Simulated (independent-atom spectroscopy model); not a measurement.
# ZnPdF₆: ion backscattering

Material: ZnPdF₆, density 4.901 g/cm³ (from a cell in the Crystallography Open Database). Simulated ion backscattering from a thin film (Rutherford cross sections with L'Ecuyer screening, mean atomic weights, no energy loss or resonances); ideal resolution, and atoms about as light as the ion give no peak.

Conditions: 1.5 MeV ⁴He ions, scattering angle 170°.

```
energy (keV)  assignment  relative intensity  kinematic factor  cross section (b/sr)
         642           F                21.3            0.4278                 0.173
        1176          Zn                42.5            0.7840                  2.08
        1292          Pd               100.0            0.8612                  4.88
```
